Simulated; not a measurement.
LiCl (rock salt), relaxed and computed with several functionals (plane waves, PAW).

```
functional  a (Å)  gap (eV)  ΔH_f (eV/atom)  B₀ by P(V) fit (GPa)  K_Hill (GPa)  G_Hill (GPa)    ε∞    ε0  highest Γ mode, no LO–TO term (cm⁻¹)  electron conductivity mass (mₑ)  Θ_D (K)
----------  -----  --------  --------------  --------------------  ------------  ------------  ----  ----  ------------------------------------  -------------------------------  -------
LDA           ___       ___             ___                   ___           ___           ___   ___   ___                                   ___                              ___      ___
PBE         5.150      6.26           -1.82                  31.8          31.8          20.3  2.94  15.5                                   167                             0.47      402
r²SCAN      5.112      7.29           -2.02                  34.8          34.8          23.9  2.83  12.2                                   193                             0.47      434
```

Task: Complete the blanks.

Result: 
- LDA, a (Å): 4.965
- LDA, gap (eV): 6.48
- LDA, ΔH_f (eV/atom): -1.89
- LDA, B₀ by P(V) fit (GPa): 40.8
- LDA, K_Hill (GPa): 40.9
- LDA, G_Hill (GPa): 27.5
- LDA, ε∞: 3.18
- LDA, ε0: 10.4
- LDA, highest Γ mode, no LO–TO term (cm⁻¹): 228
- LDA, electron conductivity mass (mₑ): 0.42
- LDA, Θ_D (K): 459

All cells were relaxed under the symmetry of their starts (and spin orders); stability against distortions was not tested throughout.

Potentials: the later of the program's two PAW sets.

The program is a plane-wave DFT code.

Formation energies count from the lowest solids of the elements computed at the same level, not from gases.
